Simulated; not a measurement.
Phonons of hypothetical WGe2 (fluorite type, space group Fm-3m) at Γ, L = (0.5, 0.0, 0.0), X = (0.5, 0.5, 0.0).

hypothetical WGe₂ (fluorite type, space group Fm-3m)

```xyz
3
Lattice="0.0000 3.0242 3.0242 3.0242 0.0000 3.0242 3.0242 3.0242 0.0000" Properties=species:S:1:pos:R:3 pbc="T T T"
W      0.0000     0.0000     0.0000
Ge     1.5121     1.5121     1.5121
Ge     4.5363     4.5363     4.5363
```

Computed with PBEsol (plane waves to 420 eV, PAW, scalar-relativistic). Harmonic phonons by density-functional perturbation theory on a 14×14×14 k mesh, in cm⁻¹ and rounded to 5; i marks imaginary ones, q is in fractions of the reciprocal vectors of the cell shown, and the three acoustic modes at Γ are left out. Spin-orbit coupling is left out, though W is heavy. WGe2 is run without spin polarisation. WGe2 was placed on the fluorite prototype; in this space group it isn't among the measured cells at hand, so it is a hypothetical phase, unless it forms under other conditions. WGe2 was relaxed with its symmetry unable to fall.

| q | wavenumbers (cm⁻¹) |
|---|---|
| Γ | 100 (×3), 175 (×3) |
| L = (0.5, 0.0, 0.0) | 95i, 80i (×2), 155, 155 (×2), 160 (×2), 170 |
| X = (0.5, 0.5, 0.0) | 100i (×2), 90, 105, 140 (×2), 175, 180 (×2) |

The structure is unstable at this level: the lowest mode is 100i cm⁻¹ at X = (0.5, 0.5, 0.0).

Highest mode: 180 cm⁻¹ at X = (0.5, 0.5, 0.0).
